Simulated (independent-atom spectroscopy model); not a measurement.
**Simulated characterisation of Zr₄Al₃**

Density 5.354 g/cm³ (from a DFT-relaxed cell); formula mass 446 g/mol; mass fractions Zr 81.9 %, Al 18.1 %.

**X-ray fluorescence.** Simulated primary fluorescence of a thick homogeneous sample (Sherman equation, xraylib cascade cross sections); no secondary enhancement or detector response. Only a fixed set of main lines is modelled (Kα, Kβ; from Sc Lℓ, Lη, Lα, Lβ1-4,6,15, Lγ1-3; from Gd Mα and Mβ, which are rough), and Siegbahn partners within 80 eV are merged at their weighted mean. Lines under 1 keV or 0.3 % are left out.

Conditions: 15 keV photons, incidence 30°, take-off 60° from the surface.

| energy (keV) | assignment | relative intensity | depth (μm) |
| --- | --- | --- | --- |
| 1.487 | Al Kα1,2 | 12.2 | 1.1 |
| 1.792 | Zr Lℓ | 2.9 | 1.1 |
| 1.876 | Zr Lη | 1.3 | 1.3 |
| 2.042 | Zr Lα1,2 | 100.0 | 1.5 |
| 2.124 | Zr Lβ1 | 51.0 | 1.7 |
| 2.171 | Zr Lβ6 | 0.72 | 1.8 |
| 2.196 | Zr Lβ3,4 | 19.7 | 1.8 |
| 2.219 | Zr Lβ2,15 | 1.5 | 1.9 |
| 2.503 | Zr Lγ2,3 | 1.1 | 0.72 |

The depth is the 1/e sampling depth of each line in this geometry.

**Photoelectron survey.** Peak areas are calculated for a homogeneous solid (computed cross sections, dipole angular factors, TPP-2M paths, tabulated binding energies of the elements, no chemical shifts). The TPP-2M gap parameter is set to 0, which shortens the paths if the solid is an insulator. Listed are full shells bound by more than 14 eV, with kinetic energy above 150 eV and area above 1 % of the strongest (a doublet is listed only if both partners pass the cuts on binding and kinetic energy, and then whole if its stronger partner passes 1 %); Auger lines and the 2s levels of N, O and F are left out, and shallow levels are bands in real solids.

Conditions: photon energy 1486.7 eV, 54.7° between source and analyser.

```
binding energy (eV)  assignment  relative intensity
               27.1    Zr 4p3/2                16.0
               28.5    Zr 4p1/2                 8.3
               50.6       Zr 4s                 8.4
               72.6       Al 2p                 9.1
              117.8       Al 2s                12.5
              178.8    Zr 3d5/2                87.7
              181.1    Zr 3d3/2                60.3
              329.8    Zr 3p3/2               100.0
              343.5    Zr 3p1/2                50.9
              430.3       Zr 3s                38.7
```

**Photon attenuation.** Computed as the mass-weighted sum of elemental attenuation coefficients from the Elam tables.

```
hν (keV)  μ/ρ (cm²/g)  half-value layer (mm)  photo (%)  coherent (%)  incoherent (%)
   8.048        118.2                 0.0110       98.0           1.9             0.1
    16.2        17.50                 0.0740       93.4           6.0             0.5
    32.4        16.70                 0.0775       96.9           2.4             0.7
      40        9.423                  0.137       95.6           3.1             1.3
   59.54        3.180                  0.407       91.3           4.7             4.0
    66.7        2.340                  0.553       89.3           5.3             5.4
      80        1.445                  0.896       85.1           6.2             8.6
   140.5       0.3817                   3.39       61.1           8.7            30.2
     200       0.2053                   6.31       40.1           8.4            51.5
     511      0.08534                   15.2        7.1           3.3            89.6
```

**X-ray optical constants.** Calculated from Henke scattering factors for independent atoms, n = 1 − δ + iβ; rough below about 100 eV and near edges. The attenuation length counts photoabsorption alone, and no critical angle is given where β exceeds 0.3 δ.

```
hν (eV)          δ          β  attenuation length (μm)  critical angle (°)
   69.5  5.480e-02  7.698e-03                    0.184                19.0
  91.84  2.662e-02  1.321e-02                   0.0813                   –
  392.4  3.458e-03  3.069e-03                   0.0819                   –
    567  2.306e-03  1.221e-03                    0.143                   –
  676.8  1.726e-03  7.104e-04                    0.205                   –
 1486.7  3.624e-04  5.118e-05                     1.30                1.54
   1740  2.655e-04  4.620e-05                     1.23                1.32
   3180  9.451e-05  2.309e-05                     1.34               0.788
   7150  1.947e-05  1.180e-06                     11.7               0.358
22162.9  2.001e-06  1.104e-07                     40.3               0.115
```

The total electron density is 1.44 per Å³.
